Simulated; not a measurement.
A starting guess for Te2Mo:

```
CELL_PARAMETERS angstrom
      3.72705     0.00000     0.00000
     -1.86353     3.22772     0.00000
      0.00000     0.00000    14.49672
ATOMIC_POSITIONS crystal
  Mo 0.33333 0.66667 0.25000
  Mo 0.66667 0.33333 0.75000
  Te 0.33333 0.66667 0.62750
  Te 0.66667 0.33333 0.12750
  Te 0.66667 0.33333 0.37250
  Te 0.33333 0.66667 0.87250
```

**Question.** What pressure and largest force component does PBE in a plane-wave PAW code find here?

**Answer.** -4.8 GPa and 0.34 eV/Å.

**Question.** Cell and atoms are relaxed under the start's symmetry. What changes?

**Answer.** The volume shrinks by 3.7 % and the energy changes by -52 meV/atom; space group P6_3/mmc. Structure at the end of this first relaxation, on a coarse k-mesh:
```
CELL_PARAMETERS angstrom
      3.55698     0.00000     0.00000
     -1.77849     3.08044     0.00000
      0.00000     0.00000    15.32065
ATOMIC_POSITIONS crystal
  Mo 0.33333 0.66667 0.25000
  Mo 0.66667 0.33333 0.75000
  Te 0.33333 0.66667 0.63199
  Te 0.66667 0.33333 0.13199
  Te 0.66667 0.33333 0.36801
  Te 0.33333 0.66667 0.86801
```

Symmetry was held in the PBE relaxation. No spin polarisation was allowed. A crystal of weakly bound layers computed without a dispersion correction: the cell and the soft elastic constants depend strongly on that. Spin–orbit coupling is left out wherever it is not named.

Potentials: the later of the program's two PAW sets.
